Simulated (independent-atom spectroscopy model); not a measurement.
Calculated thin-foil intensities (RBEB ionisation, xraylib yields and rates) for an ideal detector. Only a fixed set of main lines is modelled (Kα, Kβ; from Sc Lℓ, Lη, Lα, Lβ1-4,6,15, Lγ1-3; from Gd Mα and Mβ, which are rough), and Siegbahn partners within 80 eV are merged at their weighted mean. Lines under 0.5 % are left out. Conditions: 200 keV beam, spectrum up to 20 keV.

**Question.** Every element of the compound shows at least one peak. Which elements are present, and in what ratio?

```
energy (keV)  relative intensity
       0.957                 1.4
       0.984                0.59
       1.098                27.5
       1.125                12.5
       1.193                 1.5
       1.645               100.0
       1.699                29.6
       3.188                 3.4
       3.437                 1.1
       3.604                91.4
       3.844                40.0
       3.915                15.3
       3.980                0.71
       4.101                11.5
       4.349                 5.1
       4.600                 3.1
       6.960                 2.5
       7.893                55.1
       8.139                0.62
       8.905                 4.5
       9.023                0.59
       9.023                23.6
       9.163                 5.8
       9.243                25.3
       9.346                 9.6
      10.263                 3.6
      10.516                 4.3
      10.866                 2.6
```

In this model the signal per atom, relative to the largest, is 0.549 for the peak at 1.098, 1.00 for the peak at 1.645, 0.609 for the peak at 3.604.

**Answer.** Hf₂GaSb₃. Assignments: 0.957 Ga Lℓ, 0.984 Ga Lη, 1.098 Ga Lα1,2, 1.125 Ga Lβ1, 1.193 Ga Lβ3,4, 1.645 Hf Mα1,2, 1.699 Hf Mβ, 3.188 Sb Lℓ, 3.437 Sb Lη, 3.604 Sb Lα1,2, 3.844 Sb Lβ1, 3.915 Sb Lβ3,4, 3.980 Sb Lβ6, 4.101 Sb Lβ2,15, 4.349 Sb Lγ1, 4.600 Sb Lγ2,3, 6.960 Hf Lℓ, 7.893 Hf Lα1,2, 8.139 Hf Lη, 8.905 Hf Lβ4, 9.023 Hf Lβ6, 9.023 Hf Lβ1, 9.163 Hf Lβ3, 9.243 Ga Kα1,2, 9.346 Hf Lβ2,15, 10.263 Ga Kβ1,3, 10.516 Hf Lγ1, 10.866 Hf Lγ2,3. Intensity over signal per atom gives Ga 27.5/0.549 ≈ 50, Hf 100.0/1.00 ≈ 100, Sb 91.4/0.609 ≈ 150, in the ratio 1 : 2 : 3.
